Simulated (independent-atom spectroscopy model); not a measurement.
Tb₆GaNi₂: ion backscattering

Material: Tb₆GaNi₂, density 8.495 g/cm³ (from a DFT-relaxed cell). Simulated ion backscattering from a thin film (Rutherford cross sections with L'Ecuyer screening, mean atomic weights, no energy loss or resonances); ideal resolution, and atoms about as light as the ion give no peak.

Input settings:

```yaml
task: "rbs"
elements: ["Tb", "Ga", "Ni"]
counts: [6, 1, 2]
density: 8.495   # g/cm^3
ion: "He"
ion_energy: 2.0   # MeV
scattering_angle: 160   # deg
```

Conditions: 2 MeV ⁴He ions, scattering angle 160°.

```tsv
energy (keV)	assignment	relative intensity	kinematic factor	cross section (b/sr)
1534	Ni	6.2	0.7672	1.07
1600	Ga	3.8	0.8001	1.31
1814	Tb	100.0	0.9069	5.74
```

Q: How do the shares of the listed intensity compare with the atomic fractions?

A: Tb: 90.9 % of the intensity, 66.7 % of the atoms; Ni: 5.6 % of the intensity, 22.2 % of the atoms; Ga: 3.5 % of the intensity, 11.1 % of the atoms. The Rutherford cross section grows roughly as Z².
